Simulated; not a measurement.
hypothetical Pt (diamond)

```yaml
crystal:
  lattice:
    - [0.00000, 2.88780, 2.88780]
    - [2.88780, 0.00000, 2.88780]
    - [2.88780, 2.88780, 0.00000]
  atoms:
    - { symbol: Pt, position: [0.25000, 0.25000, 0.25000] }
    - { symbol: Pt, position: [0.00000, 0.00000, 0.00000] }
```

Equation-of-state scan: isotropic scaling of the cell above, V₀ being its volume. Symmetry pins the atoms to their sites.

Method: PBE (plane waves to 420 eV, PAW, scalar-relativistic). k mesh 14×14×14 (Γ-centred), Fermi-Dirac smearing 0.05 eV. Energies are smeared free energies. Stress and pressure are positive under compression. Pt is run without spin polarisation. Pt was placed on the diamond prototype; in this space group it isn't among the measured cells at hand, so it is a hypothetical phase, unless it forms under other conditions; the measured ambient cells at hand have space group No. 225. Pt was relaxed with its symmetry unable to fall. Spin-orbit coupling is left out, though Pt is heavy. The zero of ΔE is the relaxed starting cell. The last digit holds for this mesh only.

```
V (Å³/atom)  ΔE (meV/atom)
-----------  -------------
21.674               108.1
22.276                57.4
22.878                24.1
23.480                 5.7
24.082                 0.0
24.685            withheld
25.287                19.4
25.889                41.5
26.491                70.2
```

Problem. Fit a third-order Birch-Murnaghan form (E₀, V₀, B₀, B₀′ free) to the given rows and predict ΔE at V = 24.685.

Solution. Least squares on the 8 given rows: ΔE = E₀ + (9V₀B₀/16)·y²·[2 + (B₀′ − 4)y], y = (V₀/V)^(2/3) − 1, with V₀ = 24.083 Å³/atom, B₀ = 114.6 GPa (160.2 GPa = 1 eV/Å³; the term in eV is multiplied by 1000), B₀′ = 5.43, E₀ = 0.01 meV/atom; root-mean-square residual 0.04 meV/atom. At 24.685 the fit gives 5.1 meV/atom; the calculation gives 5.1 meV/atom, the same to the digits shown. For the pressure the fit gives -2.6 GPa against the computed -2.7 GPa.

(A scan under strain: stresses follow from slopes of the energy per volume, elastic moduli from its curvatures.)
